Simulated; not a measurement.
SnS2 in space group Fd-3m (No. 227; Sn on 16c, S on 32e) at seven volumes, PBEsol (plane waves, PAW), atoms relaxed at each in a fixed cubic cell. One row is withheld.

```csv
V (Å³/atom),P (GPa),gap on the k-mesh (eV)
21.070,4.73,0.81
21.764,?,?
22.459,1.36,1.01
23.153,0.00,1.09
23.848,-1.12,1.15
24.543,-2.13,1.18
25.237,-2.99,1.21
```

Q: Fit the shown pressures and predict the withheld one.

A: P = (3/2)B₀(x^(7/2) − x^(5/2))[1 + (3/4)(B′ − 4)(x − 1)] with x = (V₀/V)^(2/3). Least squares on the six rows gives V₀ = 23.163 Å³/atom, B₀ = 41.3 GPa, B′ = 4.00. At V = 21.764, x = 1.0424 and P = 2.91 GPa. The run itself gave 2.89 GPa.

Q: Do the same for the gap.

A: A parabola in y = ln(V/V₀) gives E_g = 1.09 + (2.1)y + (-9)y² eV; at y = -0.0623 that is 0.92 eV. The run gave 0.92 eV.

The workflow started from a Materials Project entry (that database holds measured and hypothetical structures alike); the Crystallography Open Database copy checked does not list it. It is not the phase usual at ambient conditions (space group No. 164). The PBEsol relaxation kept the symmetry of its start; its stability against distortions is not shown here. Spin–orbit coupling is left out wherever it is not named.

Potentials: the later of the program's two PAW sets.
